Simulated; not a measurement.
VI$_{2}$ (CdI2 type, P-3m1) at seven volumes, plane-wave PAW r²SCAN+D4, shape and atoms relaxed at each. One row is withheld.

```
V (Å³/atom)  P (GPa)  gap on the k-mesh (eV)
-----------  -------  ----------------------
29.945          2.32                    1.90
30.932          1.32                    1.94
31.919          0.56                    1.96
32.906          0.00                    1.99
33.894         -0.42                    2.02
34.881         -0.61                    2.04
35.868             ?                       ?
```

Task: Fit the shown pressures and predict the withheld one.

Result: P = (3/2)B₀(x^(7/2) − x^(5/2))[1 + (3/4)(B′ − 4)(x − 1)] with x = (V₀/V)^(2/3). Least squares on the six rows gives V₀ = 32.908 Å³/atom, B₀ = 15.3 GPa, B′ = 10.96. At V = 35.868, x = 0.9442 and P = -0.79 GPa. The run itself gave -0.75 GPa.

Task: Do the same for the gap.

Result: A parabola in y = ln(V/V₀) gives E_g = 1.99 + (0.9)y + (-1)y² eV; at y = 0.0861 that is 2.06 eV. The run gave 2.06 eV.

The first step of the workflow began from a Materials Project structure, measured or hypothetical; the Crystallography Open Database copy checked does not list it. Its standing as an ambient phase is unchecked. The cell was relaxed with r²SCAN+D4 under the symmetry of its start; whether a distortion lowers the energy is not shown. The final state is ferromagnetic, chosen from 5 collinear starts compared on coarse meshes (ties went to the first, and starts can fall back to one state), not a proven ground state. Other orbital occupations within this spin state were not tried. No Hubbard U is applied. Scalar-relativistic: spin–orbit coupling is off unless named, which matters more the heavier the elements.

Potentials: the later of the program's two PAW sets.
